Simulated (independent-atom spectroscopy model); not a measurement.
Simulated: angle-resolved photoelectron peak ratio of a uniform film on a substrate, with effective attenuation lengths from TPP-2M inelastic mean free paths (nominal band gaps) corrected for elastic scattering by the single-scattering albedo, Dirac-Hartree-Slater cross sections, magic-angle geometry in the dipole approximation. Angles are from the surface normal. Film ZnSe (5.16 g/cm³) on MgO (3.58 g/cm³), photon energy 5414.7 eV, peaks Se 2p3/2 (film) and Mg 1s (substrate).

Attenuation lengths: 5.37 nm for the film peak in the film, 5.53 nm for the substrate peak in the film and 7.19 nm in the substrate.

Task: The model is R = R∞·[1 − exp(−d/(L_f cos θ))]/exp(−d/(L_s cos θ)), with L_f and L_s the lengths of the film and substrate peaks in the film, and R∞ = 0.6847 the ratio of the two bulk signals. How thick is the film?

```csv
emission angle (°),film/substrate ratio
0,1.22
10,1.25
20,1.35
30,1.54
40,1.91
45,2.21
50,2.66
55,3.35
```

Result: d = 5.6 nm. At normal emission 1 − exp(−d/L_f) = 0.647 and exp(−d/L_s) = 0.363, which gives R ≈ 1.22.
